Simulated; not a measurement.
Si2N2O:
```yaml
crystal:
  lattice:
    - [4.46074, -2.75861, 0.00000]
    - [4.46074, 2.75861, 0.00000]
    - [0.00000, 0.00000, 4.86510]
  atoms:
    - { symbol: Si, position: [0.02568, 0.32750, 0.27109] }
    - { symbol: Si, position: [0.97432, 0.67250, 0.77109] }
    - { symbol: Si, position: [0.67250, 0.97432, 0.27109] }
    - { symbol: Si, position: [0.32750, 0.02568, 0.77109] }
    - { symbol: N, position: [0.09410, 0.34219, 0.61626] }
    - { symbol: N, position: [0.90590, 0.65781, 0.11626] }
    - { symbol: N, position: [0.65781, 0.90590, 0.61626] }
    - { symbol: N, position: [0.34219, 0.09410, 0.11626] }
    - { symbol: O, position: [0.78774, 0.21226, 0.21804] }
    - { symbol: O, position: [0.21226, 0.78774, 0.71804] }
```

Relaxed with PBEsol.

Q: Give the optical modes at the zone centre with their infrared activity from DFPT, plane-wave PAW PBEsol.

A: Transverse frequencies, without the LO–TO term; a row sums one degenerate level.

| ω (cm⁻¹) | degeneracy | IR ((D/Å)²/amu) | activity | symmetry |
|---|---|---|---|---|
| 178 | 1 | 0.02 | IR | A1 |
| 207 | 1 | 0.15 | IR | B2 |
| 237 | 1 | 0.60 | IR | A1 |
| 266 | 1 | 0.00 | IR-inactive | A2 |
| 308 | 1 | 1.12 | IR | B2 |
| 351 | 1 | 5.62 | IR | A1 |
| 385 | 1 | 0.00 | IR-inactive | A2 |
| 410 | 1 | 9.18 | IR | B2 |
| 412 | 1 | 0.72 | IR | B1 |
| 434 | 1 | 0.00 | IR-inactive | A2 |
| 467 | 1 | 3.40 | IR | A1 |
| 489 | 1 | 12.72 | IR | B1 |
| 607 | 1 | 0.00 | IR-inactive | A2 |
| 635 | 1 | 0.05 | IR | B1 |
| 662 | 1 | 1.43 | IR | B2 |
| 708 | 1 | 0.09 | IR | B2 |
| 717 | 1 | 0.23 | IR | A1 |
| 875 | 1 | 68.78 | IR | A1 |
| 882 | 1 | 22.68 | IR | B1 |
| 899 | 1 | 0.00 | IR-inactive | A2 |
| 908 | 1 | 76.43 | IR | B2 |
| 928 | 1 | 16.22 | IR | A1 |
| 964 | 1 | 0.00 | IR-inactive | A2 |
| 964 | 1 | 1.09 | IR | B2 |
| 965 | 1 | 27.33 | IR | B1 |
| 1052 | 1 | 26.21 | IR | B1 |
| 1053 | 1 | 0.00 | IR-inactive | A2 |

Q: How high does the top mode go among those that the LO–TO term moves?

A: 1199 cm⁻¹ for q along x, 1119 cm⁻¹ for q along y, 1109 cm⁻¹ for q along z.

Space group Cmc2_1. The workflow started from a Materials Project entry (that database holds measured and hypothetical structures alike); the Crystallography Open Database files this formula in space group No. 36, but the cells were not matched. Whether it is the stable phase at ambient conditions was not checked. Symmetry was held in the PBEsol relaxation; whether a distortion lowers the energy is not shown.

Potentials: the earlier of the program's two PAW sets. The files were generated under PBE; for other functionals the program regenerates the frozen cores, and for LDA and PBEsol the local potential too.
